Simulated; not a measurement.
Given:

MoN$_{2}$:
Space group P4/mbm (No. 127); a = b = 4.2904 Å, c = 2.7240 Å, α = β = γ = 90.00°

```json
[
 {"atom": "Mo", "site": "2a", "symmetry": "4/m..", "x": "0.0000", "y": "0.0000", "z": "0.0000"},
 {"atom": "N", "site": "4h", "symmetry": "m.2m", "x": "0.3873", "y": "0.1127", "z": "0.5000"}
]
```

This is the PBEsol-relaxed structure.

**Question.** All from PBEsol in a plane-wave PAW code, unless another level is named. Estimate the electronic character.

**Answer.** metallic (no gap).

**Question.** Next, the density of states at the Fermi level?

**Answer.** 0.26 states/eV per atom (mean over ±0.08 eV).

**Question.** Give the formation energy from the elements (no fitted shifts).

**Answer.** -0.13 eV/atom.

**Question.** Next, the gap with spin–orbit coupling?

**Answer.** none (metallic).

The workflow started from a Materials Project entry (that database holds measured and hypothetical structures alike); the Crystallography Open Database copy checked does not list it. Whether it is the stable phase at ambient conditions was not checked. Symmetry was held in the PBEsol relaxation; its stability against distortions is not shown here. The run is not spin-polarised. The references are the lowest solids computed at this level, not always the standard phases (solids in place of the gases). Scalar-relativistic: spin–orbit coupling is off unless named, which matters more the heavier the elements.

Potentials: the later of the program's two PAW sets.
